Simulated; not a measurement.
Input:

Input:
```yaml
crystal:
  lattice:
    - [4.919535202, 0.0, 0.0]
    - [0.0, 4.919535202, 0.0]
    - [0.0, 0.0, 4.919535202]
  atoms:
    - { symbol: Ga, position: [0.092917179, 0.092917179, 0.092917179] }
    - { symbol: Ga, position: [0.407082821, 0.907082821, 0.592917179] }
    - { symbol: Ga, position: [0.592917179, 0.407082821, 0.907082821] }
    - { symbol: Ga, position: [0.907082821, 0.592917179, 0.407082821] }
    - { symbol: Pt, position: [0.3992855577, 0.3992855577, 0.3992855577] }
    - { symbol: Pt, position: [0.1007144423, 0.6007144423, 0.8992855577] }
    - { symbol: Pt, position: [0.8992855577, 0.1007144423, 0.6007144423] }
    - { symbol: Pt, position: [0.6007144423, 0.8992855577, 0.1007144423] }
kpoints:
  mp_grid: { grid: [8, 8, 8] }
hamiltonian:
  xc: r2scan
  pseudopotentials: { paw: { folder: ./paw }, kind: paw }
scf:
  occupations: { method: gaussian, width: 0.1 }
relax:
  f_tol: 0.01
  max_steps: 60
  cell: { stress_tol: 0.015 }
output: { eigenvalues: true }
```

Output (shortened):

```
Pseudopotential: Ga, paw, valence charge 13
Pseudopotential: Pt, paw, valence charge 18
Functional definition: r2SCAN
Crystal: 8 atoms, lattice volume = 119.062 Å³
Basis set: ecut = 500 eV, 2969 PW (Γ), exchange–correlation on 144×144×144 points (64 copies of the dense FFT grid, shifted against one another)
Bands: 75, of which v1, the nominal top of the filled ones, is band 62 counted from 1 (61 counted from 0)
Symmetry: 12 space group operations
Space group: P213 (ITA 198), of the structure as read, at distance tolerance 4.9e-5 Å
k-points: 45 of 512 (time reversal used)
SCF iter   1: F=—  HF=-65323.094703 eV  |F-HF|=—  |Δ(HF+E_count)|=         —  Δρ=1.13e-1  dr2=1.73e1  dr2_τ=8.24e-1  ethr=3.10e-3  ⟨swp⟩=5.0  Hψ=10619  notcnv=0  defer=52
preconditioner: auto → Kerker (q_TF=auto, 2.747 Å⁻¹)
SCF iter   2: F=—  HF=-65319.539038 eV  |F-HF|=—  |Δ(HF+E_count)|=    3.56e0  Δρ=4.07e-2  dr2=1.43e0  dr2_τ=4.09e-1  ethr=3.10e-3  ⟨swp⟩=2.6  Hψ=6665  notcnv=0  defer=268
SCF iter   3: F=—  HF=-65319.506558 eV  |F-HF|=—  |Δ(HF+E_count)|=   3.25e-2  Δρ=1.85e-2  dr2=2.02e-1  dr2_τ=5.23e-3  ethr=1.15e-3  ⟨swp⟩=3.1  Hψ=6136  notcnv=0  defer=258
SCF iter   4: F=—  HF=-65319.502786 eV  |F-HF|=—  |Δ(HF+E_count)|=   3.77e-3  Δρ=3.92e-3  dr2=9.47e-3  dr2_τ=1.03e-3  ethr=1.63e-4  ⟨swp⟩=2.0  Hψ=5514  notcnv=0  defer=258
SCF iter   5: F=—  HF=-65319.506588 eV  |F-HF|=—  |Δ(HF+E_count)|=   3.80e-3  Δρ=1.60e-3  dr2=1.85e-3  dr2_τ=1.52e-4  ethr=7.64e-6  ⟨swp⟩=2.0  Hψ=5190  notcnv=0  defer=258
SCF iter   6: F=—  HF=-65319.509433 eV  |F-HF|=—  |Δ(HF+E_count)|=   2.84e-3  Δρ=6.03e-4  dr2=5.64e-4  dr2_τ=2.88e-5  ethr=1.50e-6  ⟨swp⟩=2.0  Hψ=5192  notcnv=0  defer=258
SCF iter   7: F=—  HF=-65319.509546 eV  |F-HF|=—  |Δ(HF+E_count)|=   1.13e-4  Δρ=1.26e-4  dr2=2.15e-5  dr2_τ=1.55e-6  ethr=4.55e-7  ⟨swp⟩=2.0  Hψ=4330  notcnv=0  defer=258
SCF iter   8: F=—  HF=-65319.509530 eV  |F-HF|=—  |Δ(HF+E_count)|=   1.53e-5  Δρ=5.67e-5  dr2=5.91e-6  dr2_τ=1.09e-7  ethr=1.73e-8  ⟨swp⟩=2.6  Hψ=5331  notcnv=0  defer=258
SCF iter  10: F=-65319.509532 eV  HF=-65319.509532 eV  |F-HF|=1.75e-10  |Δ(HF+E_count)|=   2.08e-7  Δρ=3.91e-6  dr2=2.49e-8  dr2_τ=1.39e-9  ethr=8.06e-11  ⟨swp⟩=9.8  Hψ=14953  notcnv=0
SCF 1 converged in 10 iterations: F = -65319.509532 eV  dr2 = 2.49e-8
relax step   1: F+E_penalty+E_count = -65319.50953174 eV  Δ(F+E_penalty+E_count) = +0.000e0 eV  max|allowed force component| = 5.473e-3 eV/Å  Δτ_max = 0.0000 Å  P = -0.040 GPa  Ω = 119.062 Å³  (10 SCF iters, dr2 threshold 1.00e-7 eV, accepted)
Crystal: 8 atoms, lattice volume = 119.028 Å³
iter 1 solved again at ethr=7.93e-9 eV; its pass at ethr=3.10e-3 eV (dr2=9.83e-6 eV) is discarded
SCF iter   1: F=—  HF=-65319.509387 eV  |F-HF|=—  |Δ(HF+E_count)|=         —  Δρ=1.19e-4  dr2=9.81e-6  dr2_τ=4.51e-4  ethr=7.93e-9  ⟨swp⟩=2.0  Hψ=12233  notcnv=0
preconditioner: auto → Kerker (q_TF=auto, 2.747 Å⁻¹)
SCF iter   2: F=—  HF=-65319.509585 eV  |F-HF|=—  |Δ(HF+E_count)|=   1.98e-4  Δρ=6.63e-5  dr2=2.03e-6  dr2_τ=2.01e-7  ethr=7.91e-9  ⟨swp⟩=2.0  Hψ=6171  notcnv=0
SCF iter   3: F=—  HF=-65319.509585 eV  |F-HF|=—  |Δ(HF+E_count)|=   4.08e-7  Δρ=2.92e-5  dr2=5.06e-7  dr2_τ=5.81e-8  ethr=1.64e-9  ⟨swp⟩=2.2  Hψ=5459  notcnv=0
SCF iter   4: F=—  HF=-65319.509586 eV  |F-HF|=—  |Δ(HF+E_count)|=   2.45e-7  Δρ=6.92e-6  dr2=4.75e-8  dr2_τ=1.36e-9  ethr=4.08e-10  ⟨swp⟩=2.0  Hψ=5447  notcnv=0
SCF iter   5: F=—  HF=-65319.509586 eV  |F-HF|=—  |Δ(HF+E_count)|=   3.08e-9  Δρ=3.44e-6  dr2=1.55e-8  dr2_τ=2.77e-10  ethr=3.83e-11  ⟨swp⟩=2.0  Hψ=4926  notcnv=0
SCF iter   6: F=—  HF=-65319.509586 eV  |F-HF|=—  |Δ(HF+E_count)|=   3.16e-9  Δρ=1.58e-6  dr2=4.03e-9  dr2_τ=1.95e-10  ethr=1.25e-11  ⟨swp⟩=2.0  Hψ=4695  notcnv=0
SCF iter   7: F=-65319.509586 eV  HF=-65319.509586 eV  |F-HF|=2.18e-10  |Δ(HF+E_count)|=  7.20e-10  Δρ=7.40e-7  dr2=7.93e-10  dr2_τ=1.67e-11  ethr=3.21e-12  ⟨swp⟩=4.0  Hψ=9692  notcnv=0
SCF 2 converged in 7 iterations: F = -65319.509586 eV  dr2 = 7.93e-10
relax step   2: F+E_penalty+E_count = -65319.50958556 eV  Δ(F+E_penalty+E_count) = -5.383e-5 eV  max|allowed force component| = 3.662e-3 eV/Å  Δτ_max = 0.0008 Å  P = +0.026 GPa  Ω = 119.028 Å³  energy of the carried Pulay correction = +1.983e-5 eV  (7 SCF …
Crystal: 8 atoms, lattice volume = 119.048 Å³
iter 1 solved again at ethr=2.44e-8 eV; its pass at ethr=3.10e-3 eV (dr2=3.03e-5 eV) is discarded
SCF iter   1: F=—  HF=-65319.508937 eV  |F-HF|=—  |Δ(HF+E_count)|=         —  Δρ=1.92e-4  dr2=2.93e-5  dr2_τ=1.64e-3  ethr=2.44e-8  ⟨swp⟩=2.0  Hψ=11072  notcnv=0
preconditioner: auto → Kerker (q_TF=auto, 2.747 Å⁻¹)
SCF iter   2: F=—  HF=-65319.509616 eV  |F-HF|=—  |Δ(HF+E_count)|=   6.79e-4  Δρ=1.12e-4  dr2=6.24e-6  dr2_τ=5.85e-7  ethr=2.36e-8  ⟨swp⟩=2.0  Hψ=6173  notcnv=0
SCF iter   3: F=—  HF=-65319.509600 eV  |F-HF|=—  |Δ(HF+E_count)|=   1.62e-5  Δρ=5.32e-5  dr2=1.79e-6  dr2_τ=1.90e-7  ethr=5.03e-9  ⟨swp⟩=2.0  Hψ=5448  notcnv=0
SCF iter   4: F=—  HF=-65319.509601 eV  |F-HF|=—  |Δ(HF+E_count)|=   7.46e-7  Δρ=1.12e-5  dr2=1.38e-7  dr2_τ=3.37e-9  ethr=1.45e-9  ⟨swp⟩=2.0  Hψ=5443  notcnv=0
SCF iter   5: F=—  HF=-65319.509601 eV  |F-HF|=—  |Δ(HF+E_count)|=   3.38e-9  Δρ=6.43e-6  dr2=5.89e-8  dr2_τ=1.16e-9  ethr=1.11e-10  ⟨swp⟩=2.3  Hψ=5334  notcnv=0
SCF iter   6: F=—  HF=-65319.509601 eV  |F-HF|=—  |Δ(HF+E_count)|=   1.76e-8  Δρ=2.67e-6  dr2=1.14e-8  dr2_τ=3.02e-10  ethr=4.75e-11  ⟨swp⟩=2.0  Hψ=5354  notcnv=0
SCF iter   7: F=-65319.509601 eV  HF=-65319.509601 eV  |F-HF|=3.64e-11  |Δ(HF+E_count)|=   1.12e-9  Δρ=1.21e-6  dr2=1.48e-9  dr2_τ=5.88e-11  ethr=1.31e-12  ⟨swp⟩=3.0  Hψ=11581  notcnv=0
SCF 3 converged in 7 iterations: F = -65319.509601 eV  dr2 = 1.48e-9
relax step   3: F+E_penalty+E_count = -65319.50960094 eV  Δ(F+E_penalty+E_count) = -1.538e-5 eV  max|allowed force component| = 9.966e-4 eV/Å  Δτ_max = 0.0016 Å  P = +0.008 GPa  Ω = 119.048 Å³  energy of the carried Pulay correction = +7.844e-6 eV  (7 SCF …
Crystal: 8 atoms, lattice volume = 119.048 Å³
iter 1 solved again at ethr=2.43e-8 eV; its pass at ethr=3.10e-3 eV (dr2=3.01e-5 eV) is discarded
SCF iter   1: F=—  HF=-65319.509629 eV  |F-HF|=—  |Δ(HF+E_count)|=         —  Δρ=1.31e-6  dr2=1.74e-9  dr2_τ=8.42e-11  ethr=2.43e-8  ⟨swp⟩=4.0  Hψ=20976  notcnv=0
preconditioner: auto → Kerker (q_TF=auto, 2.747 Å⁻¹)
SCF iter   2: F=—  HF=-65319.509601 eV  |F-HF|=—  |Δ(HF+E_count)|=   2.83e-5  Δρ=7.81e-7  dr2=6.86e-10  dr2_τ=5.49e-11  ethr=1.41e-12  ⟨swp⟩=3.0  Hψ=7668  notcnv=0
SCF iter   3: F=—  HF=-65319.509601 eV  |F-HF|=—  |Δ(HF+E_count)|=  2.26e-10  Δρ=4.04e-7  dr2=1.75e-10  dr2_τ=1.58e-11  ethr=1.00e-12  ⟨swp⟩=2.0  Hψ=4310  notcnv=0
SCF iter   4: F=—  HF=-65319.509601 eV  |F-HF|=—  |Δ(HF+E_count)|=  2.91e-11  Δρ=1.68e-7  dr2=2.96e-11  dr2_τ=7.62e-12  ethr=1.00e-12  ⟨swp⟩=1.0  Hψ=3375  notcnv=0
SCF iter   5: F=—  HF=-65319.509601 eV  |F-HF|=—  |Δ(HF+E_count)|=  7.28e-12  Δρ=8.94e-8  dr2=8.18e-12  dr2_τ=4.95e-13  ethr=1.00e-12  ⟨swp⟩=1.0  Hψ=3375  notcnv=0
SCF iter   6: F=-65319.509601 eV  HF=-65319.509601 eV  |F-HF|=2.18e-11  |Δ(HF+E_count)|=  7.28e-11  Δρ=3.55e-8  dr2=1.61e-12  dr2_τ=1.07e-13  ethr=1.00e-12  ⟨swp⟩=5.2  Hψ=13523  notcnv=0
SCF 4 converged in 6 iterations: F = -65319.509601 eV  dr2 = 1.61e-12
relax step   4: F+E_penalty+E_count = -65319.50960094 eV  Δ(F+E_penalty+E_count) = -3.711e-10 eV  max|allowed force component| = 1.001e-3 eV/Å  Δτ_max = 0.0000 Å  P = +0.008 GPa  Ω = 119.048 Å³  stress off target by 7.50e-3 GPa  SCF on the basis re-selected …
basis re-selected at this cell: Δ(F+E_penalty+E_count) = -3.711e-10 eV, ΔP =  0.000 GPa vs the last step
the relaxation is at rest under the 12 symmetry operations that the run kept from its start: a minimum is not shown …
SCF converged after 6 iterations
Stability not checked: this state was not tested for a lower state beside it, because too few of the mixer's solves of this state at the end of the SCF gave a …
Free energy (F): -65319.509601 eV
Harris-Foulkes:  -65319.509601 eV  (|F-HF|=2.18e-11)
Internal energy: -65319.500715 eV  (E = F + TS)
E sigma→0 (E₀):  -65319.505158 eV
Entropy (-TS):   -0.008886 eV (-1.111 meV/atom)
Fermi energy:    18.287988 eV
--- Per-component energies (eV) ---
  E_band       = -690.756411
  E_kinetic    = 2842.753983
  E_local      = -10427.462950  (includes V_loc(G=0)·N_el)
  E_nonlocal   = 461.473070
  E_hartree    = 5401.803523
  E_xc         = -1114.122561
  E_vxc        = -1437.474862  (∫ρ·V_xc dr)
  E_paw        = -46073.734311  (= ΣΔE_a)
  E_vpaw       = -3026.785399  (= ΣTr[D̂ρ^β])
  E_aug_tail   = 0.003297  (compensation charges beyond the density's cutoff)
  E_vtau       = 93.129378  (kinetic-family band-sum trace: ∫τ·v_τ [+ j·A + Jᵃ·Aᵃ] dr)
  E_ewald      = -16406.676036
  E_core_change = -3.538729  (= ΣΔE_core)
  E_smearing   = -0.008886  (= −TS)
  E_closure    =  0.000000  (closes the sum)
  Σ components = -65319.509601   (vs F -65319.509601, Δ=0.00e0)
  [band-id]    e_kinetic+e_local+e_nonlocal+2·e_hartree+e_vxc+e_vpaw+e_augmentation_tail+e_vtau = -690.756437   (vs E_band -690.756411, Δ=-2.54e-5)
--- Forces (eV/Å), atoms counted from 1 ---
  atom   1  Ga     0.00100078     0.00100078     0.00100078
  atom   2  Ga    -0.00100078    -0.00100078     0.00100078
  atom   3  Ga     0.00100078    -0.00100078    -0.00100078
  atom   4  Ga    -0.00100078     0.00100078    -0.00100078
  atom   5  Pt    -0.00078176    -0.00078176    -0.00078176
  atom   6  Pt     0.00078176     0.00078176    -0.00078176
  atom   7  Pt    -0.00078176     0.00078176     0.00078176
  atom   8  Pt     0.00078176    -0.00078176     0.00078176
  max |Σ_I F_I| component: 9.61e-17 eV/Å
--- Stress (GPa, compression-positive) ---
        0.007501       0.000000       0.000000
        0.000000       0.007501       0.000000
        0.000000       0.000000       0.007501
  P = ⅓ Tr σ = 0.0075 GPa (0.075 kbar)
--- Band table (eV; the first three rows and the last of 45) ---
  k-point 0: bands = ["-82.4612", "-82.4545", "-82.4545", "-82.4545", "-36.0955", "-36.0955", "-36.0955", "-36.0549", "-36.0549", "-36.0549", "-36.0337", "-36.0031", "-36.0031", "-35.9777", "-35.9777", "-35.9777", "2.6946", "2.6946", "2.6946", "2.7106", …
  k-point 1: bands = ["-82.4610", "-82.4553", "-82.4544", "-82.4539", "-36.1010", "-36.0964", "-36.0881", "-36.0637", "-36.0572", "-36.0436", "-36.0353", "-36.0024", "-36.0009", "-35.9793", "-35.9792", "-35.9772", "2.6860", "2.6899", "2.6987", "2.7093", …
  k-point 2: bands = ["-82.4605", "-82.4562", "-82.4542", "-82.4537", "-36.1042", "-36.0987", "-36.0803", "-36.0681", "-36.0628", "-36.0398", "-36.0311", "-36.0008", "-35.9957", "-35.9834", "-35.9818", "-35.9780", "2.6758", "2.6862", "2.7006", "2.7080", …
  k-point 44: bands = ["-82.4561", "-82.4561", "-82.4561", "-82.4561", "-36.0937", "-36.0937", "-36.0937", "-36.0937", "-36.0334", "-36.0334", "-36.0334", "-36.0334", "-35.9795", "-35.9795", "-35.9795", "-35.9795", "2.7016", "2.7016", "2.7016", "2.7016", …
--- Relaxed structure (3 steps of the walk, 3 accepted, 1 SCFs on fresh bases) ---
  F+E_penalty+E_count = -65319.50960094 eV   max|allowed force component| = 1.001e-3 eV/Å   (the final SCF, on the basis selected at the relaxed cell)
  cell:  # Å, volume = 119.0482 Å³
    - [4.919348705644968, 0.0, 0.0]
    - [0.0, 4.919348705644968, 0.0]
    - [0.0, 0.0, 4.919348705644968]
  atoms:
    - { symbol: Ga, position: [0.09281110450456581, 0.09281110450456581, 0.09281110450456581] }
    - { symbol: Ga, position: [0.40718889549543413, 0.9071888954954344, 0.5928111045045658] }
    - { symbol: Ga, position: [0.5928111045045658, 0.40718889549543413, 0.9071888954954344] }
    - { symbol: Ga, position: [0.9071888954954344, 0.5928111045045658, 0.40718889549543413] }
    - { symbol: Pt, position: [0.3990001323452085, 0.3990001323452085, 0.3990001323452085] }
    - { symbol: Pt, position: [0.10099986765479155, 0.6009998676547915, 0.8990001323452084] }
    - { symbol: Pt, position: [0.8990001323452084, 0.10099986765479155, 0.6009998676547915] }
    - { symbol: Pt, position: [0.6009998676547915, 0.8990001323452084, 0.10099986765479155] }
```

Cost: very roughly 4 core-minutes on shared cores.

Space group P2_13. The workflow started from a Materials Project entry (that database holds measured and hypothetical structures alike); the Crystallography Open Database copy checked does not list it. The structure is of the FeSi (B20) type, a chiral one in which Ga and Pt each fill their own sites. Its standing as an ambient phase is unchecked. The r²SCAN relaxation kept the symmetry of its start; whether a distortion lowers the energy is not shown. The run is not spin-polarised. Spin–orbit coupling is left out wherever it is not named.

Potentials: the earlier of the program's two PAW sets. The files were generated under PBE; for other functionals the program regenerates the frozen cores, and for LDA and PBEsol the local potential too.

The program is a plane-wave DFT code.
